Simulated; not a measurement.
BiTeBr (P3m1), relaxed and computed with several functionals (plane waves, PAW).

| functional | a (Å) | c (Å) | V (Å³/atom) | gap (eV) | ΔH_f (eV/atom) |
|---|---|---|---|---|---|
| r²SCAN | 4.317 | 6.865 | 36.93 | 1.54 | -0.56 |
| r²SCAN+D4 | 4.296 | 6.680 | 35.58 | 1.48 | -0.55 |
| PBE | 4.348 | 7.207 | 39.33 | 1.34 | -0.51 |

Standing as an ambient phase not checked: BiTeBr, P3m1 (Bi on 1a, Te on 1b, Br on 1c). Weakly bound layers, chains or molecules computed without a dispersion correction, so cells and soft constants are ill determined: BiTeBr, P3m1 (Bi on 1a, Te on 1b, Br on 1c) with r²SCAN; BiTeBr, P3m1 (Bi on 1a, Te on 1b, Br on 1c) with PBE. Perhaps ordered models of mixed-site phases: BiTeBr, P3m1 (Bi on 1a, Te on 1b, Br on 1c). All cells were relaxed under the symmetry of their starts (and spin orders); stability against distortions was not tested throughout. Scalar-relativistic: spin–orbit coupling is off unless named, which matters more the heavier the elements.

Potentials: the later of the program's two PAW sets.

The program is a plane-wave DFT code.

Formation energies count from the lowest solids of the elements computed at the same level, not from gases.
